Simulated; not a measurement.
CuCl (zinc blende, space group No. 216), r²SCAN in a plane-wave PAW code: ε∞ = 4.50, cell volume 38.44 Å³. Infrared-active transverse modes:

```json
[
 {"ω_TO (cm⁻¹)": "155.8", "oscillator strength S_xx (e²/amu)": "0.04660"}
]
```

Task: Compute the static dielectric constant.

Result: Each mode adds (4.921e7/V) S/ω²: 2.46. So ε0 = 6.95.

Task: What LO frequency does the Lyddane–Sachs–Teller relation give?

Result: ω_LO = ω_TO √(ε0/ε∞) = 194 cm⁻¹.

Space group F-43m (zinc blende). Symmetry was held in the r²SCAN relaxation; phonons on a q-mesh show no instability. No spin polarisation was allowed.

Potentials: the later of the program's two PAW sets.
